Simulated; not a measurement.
BaAlSiH:
```
CELL_PARAMETERS angstrom
      4.32991     0.00000     0.00000
     -2.16496     3.74982     0.00000
      0.00000     0.00000     5.21532
ATOMIC_POSITIONS crystal
  Ba 0.00000 0.00000 0.00229
  Al 0.66667 0.33333 0.46524
  Si 0.33333 0.66667 0.54438
  H  0.66667 0.33333 0.13100
```

Relaxed with PBE. Special points in fractions of this cell's reciprocal vectors: Γ (0.000, 0.000, 0.000); M (0.500, 0.000, 0.000); K (0.333, 0.333, 0.000); A (0.000, 0.000, 0.500); L (0.500, 0.000, 0.500); H (0.333, 0.333, 0.500).

List the band energies nearest the valence-band maximum at these points for the unnamed program at the PBE level (PAW).

In eV from the valence-band maximum; about four levels below and three above (degenerate sets whole), none deeper than 8.9 eV; points with the same levels are listed once.

```tsv
k	below	above
Γ	-4.04 -0.71 -0.45 -0.45	1.36 3.11 3.11
M	-5.71 -3.00 -1.11 -0.52	0.76 2.43 3.03
K	-5.53 -3.03 -2.61 -0.69	1.23 2.88 3.83
A	-5.08 -0.13 -0.13 -0.02	1.83 1.88 1.88
L	-5.13 -3.20 -1.57 -0.71	1.65 3.45 4.10
H	-5.76 -2.94 -2.19 -0.39	3.07 4.03 4.39
```

Space group P3m1. The first step of the workflow began from a Materials Project structure, measured or hypothetical; the Crystallography Open Database copy checked does not list it. Its standing as an ambient phase is unchecked. The PBE relaxation kept the symmetry of its start; whether a distortion lowers the energy is not shown. Scalar-relativistic: spin–orbit coupling is off unless named, which matters more the heavier the elements.

Potentials: the later of the program's two PAW sets.
